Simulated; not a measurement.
CeO2 (fluorite, Fm-3m), LDA (plane waves, PAW): ε∞ = 7.72, cell volume 38.47 Å³. Infrared-active transverse modes:

| ω_TO (cm⁻¹) | oscillator strength S_xx (e²/amu) |
|---|---|
| 293.4 | 1.277 |

### Question
Compute the static dielectric constant.

### Answer
Each mode adds (4.921e7/V) S/ω²: 18.98. So ε0 = 26.7.

### Question
What LO frequency does the Lyddane–Sachs–Teller relation give?

### Answer
ω_LO = ω_TO √(ε0/ε∞) = 546 cm⁻¹.

The LDA relaxation kept the symmetry of its start; phonons on a q-mesh show no instability. The run is not spin-polarised. The 4f shell is in the valence. No Hubbard U is applied. Scalar-relativistic: spin–orbit coupling is off unless named, which matters more the heavier the elements.

Potentials: the later of the program's two PAW sets.
